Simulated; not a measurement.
A starting guess for MgB₂:

```xyz
3
Lattice="-1.5223 1.5223 3.7259 1.5223 -1.5223 3.7259 1.5223 1.5223 -3.7259" Properties=species:S:1:pos:R:3 pbc="T T T"
Mg     0.0000     0.0000     0.0000
B      0.0000     0.0000     2.4986
B      0.0000     0.0000     4.9532
```

Question: What pressure and largest force component does the unnamed program at the r²SCAN level (PAW) find here?

Answer: -5.4 GPa and 1.39 eV/Å.

Question: Cell and atoms are relaxed under the start's symmetry. What changes?

Answer: The volume shrinks by 13.8 % and the energy changes by -517 meV/atom; space group I4/mmm. Structure at the end of this first relaxation, on a coarse k-mesh:
```xyz
3
Lattice="-1.3331 1.3331 4.1880 1.3331 -1.3331 4.1880 1.3331 1.3331 -4.1880" Properties=species:S:1:pos:R:3 pbc="T T T"
Mg     0.0000     0.0000     0.0000
B      0.0000     0.0000     2.3857
B      0.0000     0.0000     5.9904
```

A made-up cell: these elements were put on the sites of a structure type; neither database checked (COD, Materials Project) lists it. It is not the phase usual at ambient conditions (space group No. 191). The cell was relaxed with r²SCAN under the symmetry of its start; its stability against distortions is not shown here.

Potentials: the later of the program's two PAW sets.
